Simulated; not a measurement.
ZnF2:
```xyz
6
Lattice="4.7027 0.0000 0.0000 0.0000 4.7027 0.0000 0.0000 0.0000 3.1276" Properties=species:S:1:pos:R:3 pbc="T T T"
Zn     0.0000     0.0000     0.0000
Zn     2.3513     2.3513     1.5638
F      1.4258     1.4258     0.0000
F      0.9256     3.7771     1.5638
F      3.2769     3.2769     0.0000
F      3.7771     0.9256     1.5638
```

Relaxed with r²SCAN.

Problem. Give the optical modes at the zone centre with their infrared and Raman activity from DFPT, r²SCAN (plane waves, PAW).

Solution. Transverse frequencies, without the LO–TO term; a row sums one degenerate level.

```
ω (cm⁻¹)  degeneracy  IR ((D/Å)²/amu)  Raman (Å⁴/amu)  activity  symmetry
--------  ----------  ---------------  --------------  --------  --------
59                 1             0.00               0    silent       B1g
119                1             0.00               0    silent       B1u
168                2             7.85               0        IR        Eu
246                2             0.54               0        IR        Eu
247                2             0.00             1.2     Raman        Eg
251                1             0.00               0    silent       A2g
297                1            11.21               0        IR       A2u
343                1             0.00             2.0     Raman       A1g
360                1             0.00               0    silent       B1u
388                2            12.35               0        IR        Eu
521                1             0.00            0.14     Raman       B2g
```

Problem. How high does the top mode go among those that the LO–TO term moves?

Solution. 506 cm⁻¹ for q along x, 506 cm⁻¹ for q along y, 477 cm⁻¹ for q along z.

Space group P4_2/mnm (rutile). Symmetry was held in the r²SCAN relaxation; phonons on a q-mesh show no instability.

Potentials: the later of the program's two PAW sets.
